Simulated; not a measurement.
**From formation energies to a reaction energy: In2GeO3**

Theory: DFT PBE, scalar-relativistic, plane waves, PAW. All cells share a 420 eV cutoff and Γ-centred k meshes spaced about 0.3 Å⁻¹ or finer (0.25 for metals, 2π included). No spin polarisation.

Energies over the elements count from the elements' standard structures at the same level (O₂ as a molecule), with no fitted energy shifts.

Temperature and zero-point effects are left out. Weakly bound directions are ill-defined at this level, which has no dispersion term (In2GeO3 Cmc2_1).

A trial structure of In2GeO3 (reached from: a cell proposed by chemical analogy; relaxed: space group Cmc2_1 (No. 36), a = 15.680 Å, b = 5.480 Å, c = 5.137 Å) has a formation energy of -1.168 eV/atom. At its composition the lowest mixture among the elements and 7 reference phases computed alike (others may be missing) consists of these:

| phase | source | ΔE_f (eV/atom) |
| --- | --- | --- |
| Ge (solid) | element | -0.003 |
| In2O3 (Ia-3) | Materials Project | -1.556 |

The lowest database cell of Ge (-0.003) lies slightly below the reference, hence the non-zero entry.

Question: Write the balanced decomposition and find its energy per atom, per formula unit and per mole of formula units.

Answer: Balancing In, Ge and O gives In2GeO3 → Ge + In2O3. The left side holds 6 atoms, and the products take 1/6 (Ge) and 5/6 (In2O3) of them. The mixture therefore lies at 1/6 × (-0.003) + 5/6 × (-1.556) = -1.297 eV/atom. The reaction energy is -1.297 − (-1.168) = -0.129 eV/atom. Times 6 atoms that is -0.774 eV per In2GeO3, and times 96.485 it is -75 kJ per mole of In2GeO3. Decomposition is downhill, so the trial structure is unstable against this mixture.
